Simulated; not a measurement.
## Polymorphs of NdS5

These are results of DFT PBE, scalar-relativistic, plane waves, PAW, and for the lanthanide a 4f-in-core norm-conserving potential, not measurements. All cells share a 660 eV cutoff and Γ-centred k meshes spaced at most about 0.3 Å⁻¹ (about 0.25 or finer for metals, 2π included). No spin polarisation.

The zero of energy is the elements' standard structures at the same level; no fitted shifts are applied.

These are static total energies at zero pressure. The comparison covers the computed candidates alone. For metals, differences of a few meV/atom aren't resolved. Weakly bound directions are ill-defined at this level, which has no dispersion term (P6/mmm), and this can change margins and order among such cells. In R-3m, P6/mmm, F-43m, P-43m an odd number of valence electrons (the lanthanide is held trivalent, its 4f shell in the core) allows no gap without spin; another valence of the lanthanide, a larger cell or a magnetic state could open one. The reference form of S is held partly by dispersion forces, which this level lacks.

Invented guesses were relaxed alike, and ends that match in structure were merged. ΔE counts from the first row. Coordination counts S atoms around Nd (those within 1.25 times the shortest such distance or 1.15 times the sum of covalent radii, 1.27 where that leaves under three). The ends were matched against large subsets of the Crystallography Open Database and the Materials Project, so a missing match doesn't prove that a structure is unreported.

| # | reached from | type and space group | atoms | Å³/atom | coordination | ΔE (meV/atom) | gap on mesh (eV) | in databases |
| --- | --- | --- | --- | --- | --- | --- | --- | --- |
| 1 | Tb5Mg type (R32), changed on relaxing | R-3m (No. 166) | 6 | 30.2 | Nd 8 | 0 | 0.00 | no match |
| 2 | CaPd5 type (P6/mmm) | P6/mmm (No. 191) | 6 | 25.5 | Nd 6 | 469 | 0.00 | no match |
| 3 | TbCu5 type (F-43m) | F-43m (No. 216) | 6 | 18.3 | Nd 16 | 509 | 0.00 | no match |
| 4 | random cell | P-43m (No. 215) | 6 | 28.2 | Nd 4 | 514 | 0.00 | no match |

The lowest: Space group R-3m (No. 166), trigonal, a = 7.452 Å, c = 11.293 Å. Nd has 8 S at 2.86–2.87 Å; around S on a site of symmetry 2/m lie 2 S at 2.37 Å and 2 Nd at 2.86 Å; around S on a site of symmetry 3m lie 3 S at 2.37 Å and 1 Nd at 2.87 Å. Its energy over the elements is −0.51 eV/atom. It lies below the elements, which doesn't yet make it stable against other compounds or structures. An observed structure of this formula, if there is one, may be missing.

```cif
data_structure
_symmetry_space_group_name_H-M 'R-3m:H'
_symmetry_Int_Tables_number 166
_cell_length_a 7.4525
_cell_length_b 7.4525
_cell_length_c 11.2935
_cell_angle_alpha 90.000
_cell_angle_beta 90.000
_cell_angle_gamma 120.000
_cell_volume 543.20
loop_
_atom_site_label
_atom_site_type_symbol
_atom_site_symmetry_multiplicity
_atom_site_Wyckoff_symbol
_atom_site_fract_x
_atom_site_fract_y
_atom_site_fract_z
_atom_site_occupancy
Nd1 Nd 3 b 0.33333 0.66667 0.16667 1
S1 S 9 e 0.16667 0.33333 0.33333 1
S2 S 6 c 0.33333 0.66667 0.91280 1
```

The second: Space group P6/mmm (No. 191), hexagonal, a = 4.876 Å, c = 7.431 Å. Nd has 6 S at 2.81 Å; S on a site of symmetry -6m2 has 3 S at 2.81 Å and 3 Nd at 2.81 Å; S on a site of symmetry mmm has 4 S at 2.44 Å. Counting S atoms around Nd, the first has Nd 8 and the second has Nd 6. The first holds S–S nets (shortest 2.37 Å); in the second the shortest S–S distance is 2.44 Å, near bonding range too. Cells relaxed within their symmetry can be saddle points. Some types were kept out of the candidates beforehand, so the set may lack a known form.

The lanthanide is trivalent by construction, without f bands, f moments or other valences. The reference runs of the other elements, and any phases without the lanthanide, used 420 eV, which shifts energies against them by under 10 meV/atom. The lanthanide's reference is the lowest of its hcp, dhcp and fcc cells.
